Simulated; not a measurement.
**Energy ranking of ZnHgO2 structures**

Theory: DFT PBE, scalar-relativistic, plane waves, PAW. Settings: cutoff 420 eV, Γ-centred meshes spaced at most about 0.3 Å⁻¹, and about 0.25 Å⁻¹ or finer for metals (2π included), Gaussian smearing. No spin polarisation.

Energies over the elements count from the elements' standard structures at the same level (O₂ as a molecule), with no fitted energy shifts. The references include crystalline Hg.

These are static total energies at zero pressure. The comparison covers the computed candidates alone. Spin–orbit coupling, which can matter for Hg, is left out.

Invented guesses were relaxed alike, and ends that match in structure were merged. ΔE counts from the first row. Coordination counts O atoms around Hg and Zn (those within 1.25 times the shortest such distance or 1.15 times the sum of covalent radii; the shortest distance is added where it is long for a bond). The ends were matched against large subsets of the Crystallography Open Database and the Materials Project, so a missing match doesn't prove that a structure is unreported.

```csv
#,reached from,type and space group,atoms,Å³/atom,coordination,ΔE (meV/atom),gap on mesh (eV),in databases
1,a known structure type,P3m1 (No. 156),4,14.9,"Zn 4, Hg 4",0,0.00,-
2,AgSbSe2 type (P4/mmm),P4/mmm (No. 123),4,12.9,"Zn 6 from 2.3 Å, Hg 6",222,0.00,no match
3,"perovskite family, infinite layers",P4/mmm (No. 123),4,13.3,"Zn 4, Hg 8 from 2.6 Å",254,0.00,no match
```

The lowest: Space group P3m1 (No. 156), trigonal, a = 3.404 Å, c = 5.953 Å. Around Zn lie 1 O at 1.94 Å and 3 O at 2.06 Å; around Hg lie 4 O at 2.24–2.28 Å; around O on its first site lie 1 Zn at 1.94 Å and 3 Hg at 2.28 Å; O on its second site is surrounded by 3 Zn at 2.06 Å and 1 Hg at 2.24 Å. Its energy over the elements is −0.74 eV/atom. A negative formation energy is needed for stability but isn't enough: competing phases decide. An observed structure of this formula, if there is one, may be missing.

```
Zn Hg O
1.0
     3.40365    0.00000    0.00000
    -1.70183    2.94765    0.00000
     0.00000    0.00000    5.95330
Zn Hg O
1 1 2
Direct
  0.33333 0.66667 0.00559
  0.66667 0.33333 0.52597
  0.33333 0.66667 0.33075
  0.66667 0.33333 0.90189
```

The second: Space group P4/mmm (No. 123), tetragonal, a = 3.348 Å, c = 4.602 Å. Zn has 6 O at 2.30–2.37 Å; Hg is surrounded by 6 O at 2.30–2.37 Å; O on its first site has 2 Zn at 2.30 Å and 4 Hg at 2.37 Å; O on its second site is surrounded by 2 Hg at 2.30 Å and 4 Zn at 2.37 Å. Counting O atoms around Hg and Zn, the first has Zn 4, Hg 4 and the second has Zn 6 from 2.3 Å, Hg 6. Cells relaxed within their symmetry can be saddle points. Some structure types and database cells were kept out of the candidates from the start, so a known form may be missing.
